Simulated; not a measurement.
Given:

Ba$_{2}$MgMoO$_{6}$:
Space group Fm-3m (No. 225); a = 8.0981 Å, b = 8.0981 Å, c = 8.0981 Å, α = 90.00°, β = 90.00°, γ = 90.00°

| atom | site | symmetry | x | y | z |
|---|---|---|---|---|---|
| Ba | 8c | -43m | 0.2500 | 0.2500 | 0.2500 |
| Mg | 4b | m-3m | 0.5000 | 0.5000 | 0.5000 |
| Mo | 4a | m-3m | 0.0000 | 0.0000 | 0.0000 |
| O | 24e | 4m.m | 0.0000 | 0.0000 | 0.2381 |
(The calculation used a cell of 10 atoms; values per cell refer to that cell.)

This is the r²SCAN-relaxed structure.

All from r²SCAN in a plane-wave PAW code, unless another level is named. Estimate the Bader charges.

Ba +1.60, Mg +1.77, Mo +2.84, O -1.30 e.

The workflow started from a Materials Project entry (that database holds measured and hypothetical structures alike); the Crystallography Open Database copy checked does not list it. Whether it is the stable phase at ambient conditions was not checked. The r²SCAN relaxation kept the symmetry of its start; whether a distortion lowers the energy is not shown. The run is not spin-polarised. No Hubbard U is applied. Scalar-relativistic: spin–orbit coupling is off unless named, which matters more the heavier the elements.

Potentials: the later of the program's two PAW sets.
